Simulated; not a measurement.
A starting guess for P:

```
CELL_PARAMETERS angstrom
      1.65680    -5.23900     0.00000
      1.65680     5.23900     0.00000
      0.00000     0.00000     4.37630
ATOMIC_POSITIONS crystal
  P  0.39832 0.60168 0.58056
  P  0.60168 0.39832 0.41944
  P  0.89832 0.10168 0.91944
  P  0.10168 0.89832 0.08056
```

Q: What pressure and largest force component does DFT-LDA with PAW potentials find here?

A: -2.2 GPa and 0.02 eV/Å.

Q: Cell and atoms are relaxed under the start's symmetry. What changes?

A: The volume shrinks by 8.8 % and the energy changes by -13 meV/atom; space group Cmce. Structure at the end of this first relaxation, on a coarse k-mesh:
```
CELL_PARAMETERS angstrom
      1.65346    -5.06897     0.00000
      1.65346     5.06897     0.00000
      0.00000     0.00000     4.13394
ATOMIC_POSITIONS crystal
  P  0.39327 0.60673 0.57107
  P  0.60673 0.39327 0.42893
  P  0.89327 0.10673 0.92893
  P  0.10673 0.89327 0.07107
```

The cell was relaxed with LDA under the symmetry of its start. A crystal of weakly bound layers computed without a dispersion correction: the cell and the soft elastic constants depend strongly on that.

Potentials: the later of the program's two PAW sets.
